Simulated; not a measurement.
Input and command of a calculation (plane waves; scalar-relativistic PAW potentials unless the input names others):

```yaml
crystal:
  lattice:
    - [2.5234374362, 0.0, 0.0]
    - [0.0, 2.5234374362, 0.0]
    - [0.0, 0.0, 3.9202133021]
  atoms:
    - { symbol: Fe, position: [0.0, 0.0, 0.0], spin: 2.71 }
    - { symbol: Ni, position: [0.5, 0.5, 0.5], spin: 0.43 }
    - { symbol: H, position: [0.0, 0.0, 0.5] }
basis:
  ecutwfc: 420
kpoints:
  mp_grid: { grid: [14, 14, 10] }
hamiltonian:
  xc: pbe
scf:
  occupations: { method: gaussian, width: 0.1 }
  NELM: 400
  max_iter: 60
output:
  forces: true
  eigenvalues: true
  stress: true
magnetization:
  spin_polarized: true
```

```bash
dft run input.yaml --threads 2 --pin off --max-ram 5120MiB --backend cpu --events-out ev --progress --plain --runs-dir out
```

Question: Will this input run?

Answer: The program refuses it, because of a keyword of another program (scf.NELM: not typed → 400). Without that key it is accepted.

Abridged log:
```
Error: YAML parse error: error: line 18 column 3: unknown field `NELM`, expected one of max_iter, algorithm, n_extra_bands, self_checks, convergence, lower_state_search, omitted_lower_state_checks, lower_solution_reach, mixing, occupations, eigensolver, initial_density, exx
  --> <input>:18:3
   |
16 | scf:
17 |   occupations: { method: gaussian, width: 0.1 }
18 |   NELM: 400
   |   ^ unknown field `NELM`, expected one of max_iter, algorithm, n_extra_bands, self_checks, convergence, lower_state_search, omitted_lower_state_checks, lower_solution_reach, mixing, occupations, eigensolver, initial_density, exx
19 |   max_iter: 60
20 | output:
   |
```